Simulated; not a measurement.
Cs2ScAgCl6:
```
CELL_PARAMETERS angstrom
      0.00000     5.23430     5.23430
      5.23430     0.00000     5.23430
      5.23430     5.23430     0.00000
ATOMIC_POSITIONS crystal
  Cs 0.75000 0.75000 0.75000
  Cs 0.25000 0.25000 0.25000
  Sc 0.00000 0.00000 0.00000
  Ag 0.50000 0.50000 0.50000
  Cl 0.76145 0.23855 0.23855
  Cl 0.23855 0.76145 0.76145
  Cl 0.23855 0.76145 0.23855
  Cl 0.76145 0.23855 0.76145
  Cl 0.23855 0.23855 0.76145
  Cl 0.76145 0.76145 0.23855
```

Relaxed with r²SCAN.

### Question
Give charges and volumes of the independent atoms from Bader basins, r²SCAN in a plane-wave PAW code.

### Answer


```
atom  Bader charge (e)  Bader volume (Å³)
----  ----------------  -----------------
Cs1              +0.89               37.1
Sc3              +2.01                9.7
Ag4              +0.67               19.1
Cl5              -0.74               30.6
```

Space group Fm-3m. The workflow started from a Materials Project entry (that database holds measured and hypothetical structures alike); the Crystallography Open Database copy checked does not list it. Whether it is the stable phase at ambient conditions was not checked. The cell was relaxed with r²SCAN under the symmetry of its start; its stability against distortions is not shown here. No spin polarisation was allowed. Scalar-relativistic: spin–orbit coupling is off unless named, which matters more the heavier the elements.

Potentials: the later of the program's two PAW sets.
